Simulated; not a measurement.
**Formation energy of AcAu in the CrB-type structure**

The computed numbers are results of PBE, scalar-relativistic (no spin polarisation) in a plane-wave PAW code at 600 eV, 8×8×8 k-mesh, Gaussian smearing of 0.05 eV; PAW files: the program's generated set soft_2.

The start was a prototype's sites filled with these elements, not a measured cell.

It takes space group Cmcm (No. 63, orthorhombic). The conventional cell has a = 4.192 Å, b = 11.882 Å, c = 4.975 Å, α = 90.00°, β = 90.00°, γ = 90.00°. Ac (site symmetry m2m) has 7 Au at 3.29 to 3.38 Å as nearest neighbours. Around Au (site symmetry m2m) lie 2 Au at 3.25 Å and 7 Ac at 3.29 to 3.38 Å. (Neighbours are counted to 15 % beyond the shortest distance.)

The elements were computed in their standard states with the same datasets, cutoff and functional (metals past bismuth relaxed, though not below 94.5 % of their measured volumes, the rest of the way estimated from pressure and bulk modulus). Total energies depend on the potentials used, so only differences within one code and one set of settings carry meaning.

Energy of the relaxed cell (4 atoms, smearing extrapolated to zero): -58371.155 eV. Elements, in eV/atom: Ac -16034.583, Au -13149.330.

Q: What is the formation energy?

A: [-58371.155 − (2 × -16034.583 + 2 × -13149.330)] / 4 = -0.83 eV/atom, or -80 kJ per mole of atoms.

The value is for 0 K, without zero-point energy. A negative value shows stability against the elements alone, not against other compounds or structures.

Spin–orbit coupling, which matters for such heavy elements, is left out.

Wall times with 4 atoms in the input, where recorded: PBE fixed-volume relaxation (7 runs), 2.8 to 3.7 min each; PBE single point, 4.4 min. They ran on 2 threads (processor not recorded). Each time covers all that its run computed. The program was a development build.
